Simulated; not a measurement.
Starting cell, hypothetical WGe2 (fluorite type, space group Fm-3m):

```yaml
crystal:
  lattice:
    - [0.00000, 6.07811, 6.07811]
    - [3.03905, 0.00000, 3.03905]
    - [3.03905, 3.03905, 0.00000]
  atoms:
    - { symbol: W, position: [0.00000, 0.00000, 0.00000] }
    - { symbol: W, position: [0.50000, 0.00000, 0.00000] }
    - { symbol: Ge, position: [0.12500, 0.25000, 0.25000] }
    - { symbol: Ge, position: [0.62500, 0.25000, 0.25000] }
    - { symbol: Ge, position: [0.37500, 0.75000, 0.75000] }
    - { symbol: Ge, position: [0.87500, 0.75000, 0.75000] }
```

In this cell atom 6 (Ge, nearest neighbour W at 2.632 Å; its periodic images, 4.3 Å or more away, move with it) is moved by s along Cartesian z, unit vector (0.000, 0.000, 1.000); all other atoms and the cell stay fixed.

Calculation: r2SCAN (plane waves to 500 eV, PAW, scalar-relativistic). k mesh 11×11×11 (Γ-centred), Fermi-Dirac smearing 0.05 eV. The energy includes the smearing's −TS. With partly filled bands, energies and forces of such displacements shift with the k mesh and the smearing. F∥ is the force on the atom along that direction. Spin-orbit coupling is left out, though W is heavy. WGe2 is run without spin polarisation. WGe2 was placed on the fluorite prototype; in this space group it isn't among the measured cells at hand, so it is a hypothetical phase, unless it forms under other conditions. WGe2 was relaxed with its symmetry unable to fall. ΔE is measured from the undisplaced structure.

### Question
Predict the ΔE (eV/cell) and F∥ (eV/Å) at s (Å) = -0.530, -0.212, 0.106, 0.318, 0.424, 0.530.

### Answer
```tsv
s (Å)	ΔE (eV/cell)	F∥ (eV/Å)
-0.530	0.689	2.791
-0.212	0.104	0.988
0.106	0.026	-0.499
0.318	0.249	-1.650
0.424	0.460	-2.341
0.530	0.750	-3.148
```

(For displaced atoms, the force is minus the slope of the energy, and its curvature is a force constant, which sets phonon frequencies.)
